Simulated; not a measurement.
GaP (zinc blende, space group No. 216) under volume change, r²SCAN (plane waves, PAW), scaled uniformly.

```
V (Å³/atom)  E − E(relaxed) (meV/atom)  P (GPa)  gap on the k-mesh (eV)
-----------  -------------------------  -------  ----------------------
18.428                            53.2    10.16                    1.66
19.035                            22.3     6.22                    1.73
19.643                             5.3     2.86                    1.80
20.250                             0.0     0.00                    1.85
20.858                               ?        ?                       ?
21.465                               ?        ?                       ?
22.073                            38.4    -6.24                    1.61
```

### Question
What belongs in the gaps?

### Answer

- 20.858, E − E(relaxed) (meV/atom): 4.7
- 20.858, P (GPa): -2.43
- 20.858, gap on the k-mesh (eV): 1.90
- 21.465, E − E(relaxed) (meV/atom): 18.0
- 21.465, P (GPa): -4.50
- 21.465, gap on the k-mesh (eV): 1.85

### Question
What does a third-order Birch–Murnaghan fit give for V₀, B₀ and B′?

### Answer
V₀ = 20.25 Å³/atom, B₀ = 87.6 GPa, B′ = 4.4.

Space group F-43m (zinc blende). The cell was relaxed with r²SCAN under the symmetry of its start. Scalar-relativistic: spin–orbit coupling is off unless named, which matters more the heavier the elements.

Potentials: the later of the program's two PAW sets.
